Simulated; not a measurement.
SnMo2N:
```
CELL_PARAMETERS angstrom
      3.21783     0.00000     0.00000
     -1.60891     2.78672     0.00000
      0.00000     0.00000    12.92241
ATOMIC_POSITIONS crystal
  Sn 0.33333 0.66667 0.75000
  Sn 0.66667 0.33333 0.25000
  Mo 0.33333 0.66667 0.07650
  Mo 0.66667 0.33333 0.57650
  Mo 0.66667 0.33333 0.92350
  Mo 0.33333 0.66667 0.42350
  N  0.00000 0.00000 0.00000
  N  0.00000 0.00000 0.50000
```

Relaxed with DFT-PBEsol with PAW potentials. Indices refer to the conventional cell of P6_3/mmc, a = 3.218 Å, b = 3.218 Å, c = 12.922 Å, α = 90.00°, β = 90.00°, γ = 120.00°.

Task: Simulate the powder diffraction pattern (Cu Kα, λ = 1.54184 Å; lines above 1 %) up to 2θ = 90°.

Result: Simulated powder pattern, Cu Kα, λ = 1.54184 Å (kinematic, ideal powder, no thermal factors, no anomalous dispersion; the 30 strongest lines at most, above 1 %, up to 2θ = 90°):

```json
[
 {"2θ (°)": "27.61", "d (Å)": "3.231", "I/Imax (%)": "2.4", "hkl": "(0004)"},
 {"2θ (°)": "32.12", "d (Å)": "2.787", "I/Imax (%)": "23", "hkl": "(1 0 -1 0)"},
 {"2θ (°)": "32.88", "d (Å)": "2.724", "I/Imax (%)": "1.3", "hkl": "(1 0 -1 1)"},
 {"2θ (°)": "38.48", "d (Å)": "2.340", "I/Imax (%)": "100", "hkl": "(1 0 -1 3)"},
 {"2θ (°)": "41.95", "d (Å)": "2.154", "I/Imax (%)": "15", "hkl": "(0006)"},
 {"2θ (°)": "53.79", "d (Å)": "1.704", "I/Imax (%)": "14", "hkl": "(1 0 -1 6)"},
 {"2θ (°)": "57.26", "d (Å)": "1.609", "I/Imax (%)": "22", "hkl": "(1 1 -2 0)"},
 {"2θ (°)": "60.12", "d (Å)": "1.539", "I/Imax (%)": "1.6", "hkl": "(1 0 -1 7)"},
 {"2θ (°)": "64.73", "d (Å)": "1.440", "I/Imax (%)": "1.1", "hkl": "(1 1 -2 4)"},
 {"2θ (°)": "67.18", "d (Å)": "1.393", "I/Imax (%)": "2.7", "hkl": "(2 0 -2 0)"},
 {"2θ (°)": "71.11", "d (Å)": "1.326", "I/Imax (%)": "16", "hkl": "(2 0 -2 3)"},
 {"2θ (°)": "73.47", "d (Å)": "1.289", "I/Imax (%)": "17", "hkl": "(1 1 -2 6)"},
 {"2θ (°)": "74.31", "d (Å)": "1.276", "I/Imax (%)": "13", "hkl": "(1 0 -1 9)"},
 {"2θ (°)": "82.44", "d (Å)": "1.170", "I/Imax (%)": "3.8", "hkl": "(2 0 -2 6)"}
]
```

The start of the workflow was typed in or built on a structure type; neither database checked (COD, Materials Project) lists it. Whether it is the stable phase at ambient conditions was not checked. The PBEsol relaxation kept the symmetry of its start; its stability against distortions is not shown here. The workflow began spin-polarised and lost its moments. Scalar-relativistic: spin–orbit coupling is off unless named, which matters more the heavier the elements.

Potentials: the earlier of the program's two PAW sets. The files were generated under PBE; for other functionals the program regenerates the frozen cores, and for LDA and PBEsol the local potential too.
